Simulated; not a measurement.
BaZrO3 (space group I4/mcm)

```
CELL_PARAMETERS angstrom
     -2.94866     2.94866     4.19015
      2.94866    -2.94866     4.19015
      2.94866     2.94866    -4.19015
ATOMIC_POSITIONS crystal
  Ba 0.75000 0.25000 0.50000
  Ba 0.25000 0.75000 0.50000
  Zr 0.00000 0.00000 0.00000
  Zr 0.50000 0.50000 0.00000
  O  0.75000 0.75000 0.00000
  O  0.25000 0.25000 0.00000
  O  0.22611 0.72611 0.95223
  O  0.77389 0.27389 0.04777
  O  0.72611 0.77389 0.50000
  O  0.27389 0.22611 0.50000
```

The slice is a (001) plane (indices of the conventional cell) through the point (0.250, 0.250, 0.000) (fractional), spanned by u = [101] and v = [011] in vectors of this cell: u (5.90 Å) and v (5.90 Å, at 90° to u). It covers one period; positions are fractions (u, v).

Computed with PBEsol (plane waves to 420 eV, PAW, scalar-relativistic). k mesh 8×8×8. Inside the PAW spheres the values are not all-electron values, and peaks at nuclei hang on which shells count as valence. BaZrO3 is run without spin polarisation. BaZrO3 was relaxed with its symmetry unable to fall. This structure of BaZrO3 comes from the Materials Project and wasn't matched to a measured cell, so whether it has been observed is unchecked; the measured ambient cells at hand have space group No. 221.

Problem. Around which element is the density of the lowest conduction band (whole band as if filled, smooth part) largest on this plane?

Solution. O. Mean over a disc round each atom, of radius 0.45 times the shortest bond: O 0.010, Ba 0.001 e/Å³.

Problem. Around which element is the density of the highest valence band (whole band, smooth part) largest on this plane?

Solution. O. Mean over a disc round each atom, of radius 0.45 times the shortest bond: O 0.086, Ba 0.002 e/Å³.

Problem. Predict the map of the valence electron density on the slice.

Solution. 
```tsv
v \ u	0.00	0.12	0.25	0.38	0.50	0.62	0.75	0.88
0.88	0.0	-0.6	-1.1	-0.2	0.1	-0.2	-1.1	-0.6
0.75	-0.8	-1.1	-1.5	-1.1	-0.8	-1.1	-1.5	-1.1
0.62	0.1	-0.2	-1.1	-0.6	0.0	-0.6	-1.1	-0.2
0.50	-0.7	0.1	-0.8	0.0	0.9	0.0	-0.8	0.1
0.38	0.1	-0.2	-1.1	-0.6	0.0	-0.6	-1.1	-0.2
0.25	-0.8	-1.1	-1.5	-1.1	-0.8	-1.1	-1.5	-1.1
0.12	0.0	-0.6	-1.1	-0.2	0.1	-0.2	-1.1	-0.6
0.00	0.9	0.0	-0.8	0.1	-0.7	0.1	-0.8	0.0
```

Values: log₁₀ of the valence density in e/Å³. The scale is logarithmic, as a density can span decades between atoms and voids.
